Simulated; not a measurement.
**How far is this Be2CdS2 from the hull?**

Theory: DFT PBE, scalar-relativistic, plane waves, PAW. All cells share a 420 eV cutoff and Γ-centred k meshes spaced at most about 0.3 Å⁻¹ (about 0.25 or finer for metals, 2π included). No spin polarisation.

Energies over the elements count from the elements' standard structures at the same level, with no fitted energy shifts.

All energies are static (0 K, no zero-point motion). Weakly bound directions are ill-defined at this level, which has no dispersion term (Be2CdS2 I4/mmm). The reference form of S is held partly by dispersion forces, which this level lacks.

The competitors are the elements and 4 reference phases of this chemical system (from databases or known types: BeS, Cd2S, CdS, CdS2), relaxed at the same level; other known phases may be missing.

The candidate was reached from: CeNi2Ge2 type (I4/mmm).

```cif
data_structure
_symmetry_space_group_name_H-M 'P 1'
_symmetry_Int_Tables_number 1
_cell_length_a 9.9604
_cell_length_b 9.9604
_cell_length_c 9.9604
_cell_angle_alpha 160.070
_cell_angle_beta 160.070
_cell_angle_gamma 28.331
_cell_volume 114.76
loop_
_atom_site_label
_atom_site_type_symbol
_atom_site_fract_x
_atom_site_fract_y
_atom_site_fract_z
_atom_site_occupancy
Be1 Be 0.25000 0.75000 0.50000 1
Be2 Be 0.75000 0.25000 0.50000 1
Cd1 Cd 0.00000 0.00000 0.00000 1
S1 S 0.68625 0.68625 0.00000 1
S2 S 0.31375 0.31375 0.00000 1
```

Q: Is it stable, and against what?

A: Not stable. Its formation energy is -0.635 eV/atom. The lowest competing mixture at this composition is this:

| phase | space group | source | share of atoms | ΔE_f (eV/atom) |
| --- | --- | --- | --- | --- |
| Cd | - | element | 0.2000 | -0.0060 |
| BeS | F-43m (No. 216) | COD | 0.8000 | -1.070 |

The lowest database cell of Cd (-0.0060) lies slightly below the reference, hence the non-zero entry.

The mixture lies at -0.857 eV/atom, and the candidate lies 0.22 eV/atom above it. The candidate matches no cell in the subsets of the Crystallography Open Database and the Materials Project at hand. A phase this far over the hull is unlikely to be made.
